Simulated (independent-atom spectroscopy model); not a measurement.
## X-ray optical constants of GdGa

Material: GdGa, density 7.722 g/cm³ (from a DFT-relaxed cell). Computed refractive index n = 1 − δ + iβ (Henke tables, independent atoms, no near-edge structure). The attenuation length counts photoabsorption alone, and no critical angle is given where β exceeds 0.3 δ.

Input settings:

```yaml
task: "optics"
elements: ["Gd", "Ga"]
counts: [1, 1]
density: 7.722   # g/cm^3
photon_energy: [80.5, 84.3, 91.84, 183.3, 277.0, 818.0, 1486.7, 2293.2, 5414.7, 10800.0, 12398.4]   # eV
```

```csv
hν (eV),δ,β,attenuation length (μm),critical angle (°)
80.5,2.984e-02,3.180e-02,0.0385,–
84.3,2.756e-02,2.996e-02,0.0391,–
91.84,2.377e-02,2.677e-02,0.0401,–
183.3,1.551e-02,1.293e-02,0.0416,–
277,7.758e-03,4.660e-03,0.0764,–
818,1.104e-03,2.927e-04,0.412,2.69
1486.7,4.234e-04,2.832e-04,0.234,–
2293.2,2.348e-04,7.847e-05,0.548,–
5414.7,4.281e-05,3.868e-06,4.71,0.530
10800,1.106e-05,1.590e-06,5.74,0.269
12398.4,8.635e-06,9.673e-07,8.23,0.238
```

The total electron density is 1.95 per Å³.
